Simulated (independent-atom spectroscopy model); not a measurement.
**Yb₂Ni₇: electron backscattering and penetration**

Material: Yb₂Ni₇, density 10.315 g/cm³ (from a DFT-relaxed cell). Monte Carlo simulation with 6000 electron tracks, free-atom Dirac elastic cross sections and the Joy-Luo stopping power; no straggling, secondaries or channelling.

Beam tilt 60° from the normal.

```tsv
beam (keV)	backscatter coefficient	mean exit energy / beam energy	depth holding 99 % of tracks (nm)	median deposition depth (nm)	radius holding 90 % of exits (nm)
5	0.53	0.77	92	23	54
20	0.55	0.80	820	210	480
30	0.57	0.81	1600	420	900
```

Run: 1.3 s of CPU time on 1 thread of Intel(R) Xeon(R) Processor @ 2.60GHz (shared host), peak memory 0.87 GiB.
